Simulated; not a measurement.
Input and command of a calculation (plane waves; scalar-relativistic PAW potentials unless the input names others):

```yaml
crystal:
  lattice:
    - [0.0, 3.6382627434, 3.6382627434]
    - [3.6382627434, 0.0, 3.6382627434]
    - [3.6382627434, 3.6382627434, 0.0]
  atoms:
    - { symbol: Rh, position: [0.125, 0.125, 0.125] }
    - { symbol: Rh, position: [0.625, 0.125, 0.125] }
    - { symbol: Rh, position: [0.125, 0.125, 0.625] }
    - { symbol: Rh, position: [0.125, 0.625, 0.125] }
    - { symbol: Au, position: [0.5, 0.5, 0.5] }
    - { symbol: Au, position: [0.75, 0.75, 0.75] }
basis:
  ecutwfc: 420
kpoints:
  mp_grid: { grid: [10, 10, 10] }
hamiltonian:
  xc: pbe
scf:
  occupations: { method: gaussian, width: 0.1 }
  max_iter: 100
output:
  forces: true
  eigenvalues: true
  stress: true
relax:
  adjacent_minimum: "off"
  f_tol: 0.01
  max_steps: 80
  cell: { stress_tol: 0.05 }
total_charge: 0.5
```

```bash
dft run input.yaml --threads 1 --pin off --max-ram 2560MiB --backend cpu --events-out ev --progress --plain --runs-dir out
```

Abridged log:
```
Basis set: ecut = 420 eV, 1893 PW (Γ), exchange–correlation on 72×72×72 points (8 copies of the dense FFT grid, shifted against one another)
Bands: 64, of which v1, the nominal top of the filled ones, is band 53 counted from 1 (52 counted from 0)
Symmetry: 48 space group operations
k-points: 47 of 1000
SCF iter   1: F=—  HF=-51917.748276 eV  |F-HF|=—  |Δ(HF+E_count)|=         —  Δρ=2.61e-2  dr2=6.04e-1  ethr=1.77e-3  ⟨swp⟩=5.4  Hψ=9667  notcnv=0  defer=50
SCF iter   2: F=—  HF=-51917.602577 eV  |F-HF|=—  |Δ(HF+E_count)|=   1.46e-1  Δρ=9.63e-3  dr2=9.55e-2  ethr=5.73e-4  ⟨swp⟩=3.0  Hψ=5130  notcnv=0  defer=172
SCF iter   3: F=—  HF=-51917.584304 eV  |F-HF|=—  |Δ(HF+E_count)|=   1.83e-2  Δρ=1.95e-3  dr2=2.48e-3  ethr=9.05e-5  ⟨swp⟩=2.0  Hψ=5486  notcnv=0  defer=172
SCF iter   4: F=—  HF=-51917.585505 eV  |F-HF|=—  |Δ(HF+E_count)|=   1.20e-3  Δρ=3.64e-4  dr2=2.13e-4  ethr=2.35e-6  ⟨swp⟩=2.1  Hψ=4673  notcnv=0  defer=172
SCF iter   5: F=—  HF=-51917.585478 eV  |F-HF|=—  |Δ(HF+E_count)|=   2.71e-5  Δρ=1.71e-4  dr2=3.61e-5  ethr=2.02e-7  ⟨swp⟩=2.1  Hψ=3781  notcnv=0  defer=172
SCF iter   6: F=—  HF=-51917.585484 eV  |F-HF|=—  |Δ(HF+E_count)|=   5.66e-6  Δρ=3.22e-5  dr2=1.27e-6  ethr=3.42e-8  ⟨swp⟩=2.2  Hψ=4118  notcnv=0  defer=172
SCF iter   7: F=—  HF=-51917.585484 eV  |F-HF|=—  |Δ(HF+E_count)|=   1.48e-7  Δρ=1.48e-5  dr2=1.24e-7  ethr=9.48e-11  ⟨swp⟩=9.1  Hψ=11860  notcnv=0
SCF iter   8: F=-51917.585484 eV  HF=-51917.585484 eV  |F-HF|=4.15e-9  |Δ(HF+E_count)|=   1.82e-8  Δρ=5.52e-6  dr2=9.72e-9  ethr=9.48e-11  ⟨swp⟩=3.7  Hψ=8513  notcnv=0
SCF 1 converged in 8 iterations: F = -51917.585484 eV  dr2 = 9.72e-9
relax step   1: F+E_penalty+E_count = -51917.58548370 eV  Δ(F+E_penalty+E_count) = +0.000e0 eV  max|allowed force component| = 1.205e-18 eV/Å  Δτ_max = 0.0000 Å  P = -0.174 GPa  Ω = 96.319 Å³  (8 SCF iters, dr2 threshold 1.00e-7 eV, accepted)
Crystal: 6 atoms, lattice volume = 96.145 Å³
Initial density: handed on by an earlier stage of this run
Initial wavefunctions: those handed on with the density
   ...
SCF iter   1: F=—  HF=-51917.597739 eV  |F-HF|=—  |Δ(HF+E_count)|=         —  Δρ=1.39e-6  dr2=6.77e-10  ethr=1.14e-7  ⟨swp⟩=3.0  Hψ=16905  notcnv=0
SCF iter   2: F=—  HF=-51917.597742 eV  |F-HF|=—  |Δ(HF+E_count)|=   3.02e-6  Δρ=1.10e-6  dr2=3.09e-10  ethr=1.00e-12  ⟨swp⟩=3.6  Hψ=7985  notcnv=0
SCF iter   3: F=—  HF=-51917.597742 eV  |F-HF|=—  |Δ(HF+E_count)|=  1.46e-11  Δρ=6.15e-7  dr2=9.43e-11  ethr=1.00e-12  ⟨swp⟩=1.0  Hψ=3008  notcnv=0
SCF iter   4: F=-51917.597742 eV  HF=-51917.597742 eV  |F-HF|=7.28e-12  |Δ(HF+E_count)|=    0.00e0  Δρ=7.92e-8  dr2=1.73e-12  ethr=1.00e-12  ⟨swp⟩=1.0  Hψ=3008  notcnv=0
SCF iter   5: F=-51917.597742 eV  HF=-51917.597742 eV  |F-HF|=7.28e-12  |Δ(HF+E_count)|=  7.28e-12  Δρ=1.14e-8  dr2=1.11e-13  ethr=1.00e-12  ⟨swp⟩=1.0  Hψ=3008  notcnv=0
SCF iter   6: F=-51917.597742 eV  HF=-51917.597742 eV  |F-HF|=0.00e0  |Δ(HF+E_count)|=  7.28e-12  Δρ=4.05e-9  dr2=8.49e-15  ethr=1.00e-12  ⟨swp⟩=1.0  Hψ=3008  notcnv=0
SCF iter   7: F=-51917.597742 eV  HF=-51917.597742 eV  |F-HF|=0.00e0  |Δ(HF+E_count)|=  1.46e-11  Δρ=1.20e-9  dr2=6.85e-16  ethr=1.00e-12  ⟨swp⟩=1.0  Hψ=3008  notcnv=0
SCF iter   8: F=-51917.597742 eV  HF=-51917.597742 eV  |F-HF|=1.46e-11  |Δ(HF+E_count)|=  1.46e-11  Δρ=5.32e-10  dr2=8.25e-17  ethr=1.00e-12  ⟨swp⟩=1.0  Hψ=6216  notcnv=0
SCF 4 converged in 8 iterations: F = -51917.597742 eV  dr2 = 8.25e-17
SCF converged after 8 iterations
Free energy (F): -51917.597742 eV
Harris-Foulkes:  -51917.597742 eV  (|F-HF|=1.46e-11)
Internal energy: -51917.532403 eV  (E = F + TS)
E sigma→0 (E₀):  -51917.565072 eV
Entropy (-TS):   -0.065340 eV (-10.890 meV/atom)
Fermi energy:    19.315223 eV
--- Forces (eV/Å), atoms counted from 1 ---
  atom   1  Rh     0.00000000     0.00000000     0.00000000
  atom   2  Rh     0.00000000     0.00000000     0.00000000
  atom   3  Rh     0.00000000     0.00000000     0.00000000
  atom   4  Rh     0.00000000     0.00000000     0.00000000
  atom   5  Au     0.00000000     0.00000000     0.00000000
  atom   6  Au     0.00000000     0.00000000     0.00000000
--- Stress (GPa, compression-positive) ---
        0.000377       0.000000       0.000000
        0.000000       0.000377       0.000000
        0.000000       0.000000       0.000377
  P = ⅓ Tr σ = 0.0004 GPa (0.004 kbar)
--- Relaxed structure (3 steps of the walk, 3 accepted, 1 SCFs on fresh bases) ---
  F+E_penalty+E_count = -51917.59774213 eV   max|allowed force component| = 1.638e-18 eV/Å   (the final SCF, on the basis selected at the relaxed cell)
  cell:  # Å, volume = 96.2281 Å³
    - [0.0, 3.63711700, 3.63711700]
    - [3.63711700, 0.0, 3.63711700]
    - [3.63711700, 3.63711700, 0.0]
  atoms:
    - { symbol: Rh, position: [0.125, 0.125, 0.125] }
    - { symbol: Rh, position: [0.62500000, 0.125, 0.12499999] }
    - { symbol: Rh, position: [0.125, 0.125, 0.62500000] }
    - { symbol: Rh, position: [0.125, 0.62500000, 0.12499999] }
    - { symbol: Au, position: [0.5, 0.5, 0.5] }
    - { symbol: Au, position: [0.75000000, 0.75000000, 0.75000000] }
```

What is wrong with this input?

The fault is a net charge on a solid that should be neutral, 0.5 electrons a cell too few, offset by a uniform background, so that energy and pressure hang on that convention (total_charge: not typed → 0.5, the first being the value of the sound run). Setting it back cures it. The run converged all the same, with a total energy on another zero, a relaxed volume of 16.04 Å³/atom, pressure 0.00 GPa (with the neutralising background of the charged cell), largest force 0.000 eV/Å, no gap on the mesh, so convergence alone doesn't show that an input is right. A reference run from the same start on usual settings converged, and the end of its own relaxation has a relaxed volume of 16.05 Å³/atom, pressure 0.03 GPa, largest force 0.000 eV/Å, no gap on the mesh.

The run took 68 s on 1 thread of Arm Neoverse V1, on a shared host, peak memory 0.5 GiB.